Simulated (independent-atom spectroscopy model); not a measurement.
YAg₃Cl₆: ion backscattering

Material: YAg₃Cl₆, density 4.112 g/cm³ (from a DFT-relaxed cell). Simulated ion backscattering from a thin film (Rutherford cross sections with L'Ecuyer screening, mean atomic weights, no energy loss or resonances); ideal resolution, and atoms about as light as the ion give no peak.

Conditions: 3 MeV ⁷Li ions, scattering angle 165°.

```
energy (keV)  assignment  relative intensity  kinematic factor  cross section (b/sr)
        1363          Cl                24.6            0.4544                 0.358
        2198           Y                22.9            0.7328                  2.00
        2322          Ag               100.0            0.7741                  2.91
```

Question: How do the shares of the listed intensity compare with the atomic fractions?

Answer: Ag: 67.8 % of the intensity, 30.0 % of the atoms; Cl: 16.7 % of the intensity, 60.0 % of the atoms; Y: 15.5 % of the intensity, 10.0 % of the atoms. The Rutherford cross section grows roughly as Z².
